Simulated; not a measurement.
How much do the gradients of Sr4SnN4 depend on the method?

Cell: a computed structure from the Materials Project (it need not be an observed phase), atoms as given.

```cif
data_Sr4SnN4
_symmetry_space_group_name_H-M 'P-1'
_symmetry_Int_Tables_number 2
_cell_length_a 6.4723
_cell_length_b 6.5340
_cell_length_c 9.6390
_cell_angle_alpha 71.381
_cell_angle_beta 79.421
_cell_angle_gamma 67.900
loop_
_atom_site_label
_atom_site_type_symbol
_atom_site_symmetry_multiplicity
_atom_site_Wyckoff_symbol
_atom_site_fract_x
_atom_site_fract_y
_atom_site_fract_z
Sr1 Sr 2 i 0.7706 0.5772 0.1761
Sr3 Sr 2 i 0.7416 0.2302 0.9813
Sr5 Sr 2 i 0.7290 0.4884 0.5695
Sr7 Sr 2 i 0.2322 0.9567 0.6062
Sn Sn 2 i 0.7151 0.8483 0.7567
N11 N 2 i 0.9797 0.7002 0.6085
N13 N 2 i 0.8923 0.8327 0.9262
N15 N 2 i 0.5137 0.6299 0.8057
N17 N 2 i 0.4935 0.8208 0.3671
```

One atom of each set is listed.

First run. The numbers come from a DFT calculation (PBE, plane waves and PAW, scalar-relativistic, 420 eV cutoff, Γ-centred 5×5×3 k-points, Fermi–Dirac smearing 0.02 eV).

```json
{"site": "Sr1", "V_zz (10²¹ V/m²)": "-6.54", "η": "0.78"}
{"site": "Sr3", "V_zz (10²¹ V/m²)": "-11.67", "η": "0.80"}
{"site": "Sr5", "V_zz (10²¹ V/m²)": "11.46", "η": "0.29"}
{"site": "Sr7", "V_zz (10²¹ V/m²)": "11.52", "η": "0.41"}
{"site": "Sn", "V_zz (10²¹ V/m²)": "-5.00", "η": "0.47"}
{"site": "N11", "V_zz (10²¹ V/m²)": "4.02", "η": "0.39"}
{"site": "N13", "V_zz (10²¹ V/m²)": "4.20", "η": "0.43"}
{"site": "N15", "V_zz (10²¹ V/m²)": "4.90", "η": "0.20"}
{"site": "N17", "V_zz (10²¹ V/m²)": "4.29", "η": "0.29"}
```

Second run. The same atoms and settings, except that the functional is r2SCAN and the cutoff is 500 eV.

Question: Given the first result, estimate the second.

Answer: 

| site | V_zz | η | change of V_zz |
| --- | --- | --- | --- |
| Sr1 | -6.72 | 0.76 | -0.18 |
| Sr3 | -12.00 | 0.78 | -0.33 |
| Sr5 | 11.78 | 0.31 | +0.32 |
| Sr7 | 11.91 | 0.43 | +0.39 |
| Sn | -4.85 | 0.47 | +0.15 |
| N11 | 4.14 | 0.42 | +0.12 |
| N13 | 4.28 | 0.46 | +0.08 |
| N15 | 5.12 | 0.20 | +0.22 |
| N17 | 4.44 | 0.30 | +0.15 |

The largest change of V_zz is on Sr7, from 11.52 to 11.91. In per cent, |V_zz| changes by +3 on Sr, -3 on Sn, +2 to +5 on N (all sites that start above 0.5). Isomer shifts (Sn against SnO₂, from the density at the nucleus and a line fitted to measured compounds for each functional; the lines scatter by about 0.1 mm/s, so smaller changes between functionals mean little): Sn 0.98 → 1.01 mm/s.

Without spin–orbit coupling (the program notes it for Sn and Sr) the gradients can shift by some per cent, and by up to a factor of two, as the program warns.
For the second run: With these PAW files V_zz is typically within 2 to 3 % of all-electron values, but misses above 10 % occur on Sn.

Run times: of two timed runs behind this (inputs of 18 atoms), the shorter took 1.7 min of wall time and the longer 3.7 min, on one thread of Arm Neoverse V2. Launch command: `dft run input.yaml --threads 1 --pin off --max-ram 2560MiB --backend cpu --events-out ev --progress --plain --runs-dir out`. The hosts were shared, so the times are rough. The program was a development build.
